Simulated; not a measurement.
SiBCN (R3m), relaxed with r²SCAN (plane waves, PAW): a = b = 2.830 Å, c = 14.023 Å, α = β = 90.00°, γ = 120.00°.

| Quantity | Value |
|---|---|
| gap (eV) | 0.64 |
| ΔH_f (eV/atom) | -0.45 |
| K_Hill (GPa) | 256 |
| G_Hill (GPa) | 220 |
| electron conductivity mass (mₑ) | 0.34 |
| Θ_D (K) | 1330 |

Question: The same phase is relaxed and computed with PBEsol in the same code. What are the cell and these values now?

Answer: a = b = 2.8303 Å, c = 13.9258 Å, α = β = 90.00°, γ = 120.00°.

gap (eV): 0.14
ΔH_f (eV/atom): -0.45
K_Hill (GPa): 268
G_Hill (GPa): 214
electron conductivity mass (mₑ): 0.34
Θ_D (K): 1310

Typed or built starts, not in the databases checked: SiBCN, R3m (B on 3a, N on 3a, Si on 3a, C on 3a). All cells were relaxed under the symmetry of their starts (and spin orders); stability against distortions was not tested throughout.

Potentials: the earlier of the program's two PAW sets. The files were generated under PBE; for other functionals the program regenerates the frozen cores, and for LDA and PBEsol the local potential too.

The program is a plane-wave DFT code.

Formation energies count from the lowest solids of the elements computed at the same level, not from gases.
